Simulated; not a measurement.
KNbO₃ in space group P4mm (No. 99; Nb on 1b, K on 1a, O on 1b, O on 2c) is relaxed with the unnamed program at the r²SCAN level (PAW). What lattice parameters of the conventional cell result?

a = 3.975 Å, c = 4.107 Å.

Give the free coordinates with the occupied sites.

In one choice of origin and axes:

| atom | site | symmetry | x | y | z |
|---|---|---|---|---|---|
| Nb | 1b | 4mm | 0.5000 | 0.5000 | 0.4524 |
| K | 1a | 4mm | 0.0000 | 0.0000 | 0.9352 |
| O | 1b | 4mm | 0.5000 | 0.5000 | 0.9016 |
| O | 2c | 2mm. | 0.0000 | 0.5000 | 0.4084 |

Is it a metal or does it have a gap at this level?

A gap of 2.00 eV, indirect.

This is a known high-temperature phase of the composition, computed here at zero pressure and temperature. Symmetry was held in the r²SCAN relaxation. At this level the phase is dynamically unstable (imaginary phonons). No spin polarisation was allowed. Spin–orbit coupling is left out wherever it is not named.

Potentials: the later of the program's two PAW sets.
